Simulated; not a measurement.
Input and command of a plane-wave DFT calculation:

```yaml
crystal:
  lattice:
    - [0.0, 4.5676356573, 4.5676356573]
    - [4.5676356573, 0.0, 4.5676356573]
    - [4.5676356573, 4.5676356573, 0.0]
  atoms:
    - { symbol: Na, position: [0.125, 0.625, 0.625] }
    - { symbol: W, position: [0.0, 0.0, 0.0] }
    - { symbol: W, position: [0.25, 0.25, 0.25] }
    - { symbol: O, position: [0.8864409584, 0.8864409584, 0.8864409584] }
    - { symbol: O, position: [0.9093228751, 0.3635590416, 0.3635590416] }
    - { symbol: O, position: [0.8864409584, 0.8864409584, 0.3406771249] }
    - { symbol: O, position: [0.3635590416, 0.9093228751, 0.3635590416] }
    - { symbol: O, position: [0.3406771249, 0.8864409584, 0.8864409584] }
    - { symbol: O, position: [0.3635590416, 0.3635590416, 0.3635590416] }
    - { symbol: O, position: [0.8864409584, 0.3406771249, 0.8864409584] }
    - { symbol: O, position: [0.3635590416, 0.3635590416, 0.9093228751] }
basis:
  ecutwfc: 420
kpoints:
  mp_grid: { grid: [4, 4, 4] }
hamiltonian:
  xc: pbe
  dispersion: d3bj
  hubbard: { sites: [{ species: W, l: d, u_eff: 6.2 }] }
scf:
  occupations: { method: gaussian, width: 0.1 }
  lower_state_search: "off"
output:
  forces: true
  stress: true
  eigenvalues: true
  populations: true
magnetization:
  spin_polarized: true
```

```bash
dft run input.yaml --threads 2 --pin off --max-ram 5120MiB --backend cpu --events-out ev --progress --plain --runs-dir out
```

Processor: Arm Neoverse V2, 2 threads, on a host shared with other jobs.

Problem. How long does it run, and how much memory does it take?

Solution. About 16 s on 2 threads of Arm Neoverse V2, with other jobs on the host, peak memory 0.67 GiB. It solves 58 bands at 13 k points (the mesh reduced by the symmetry that the task leaves, which can be less than the crystal's) with about 3719 plane waves, in 22 SCF iterations.
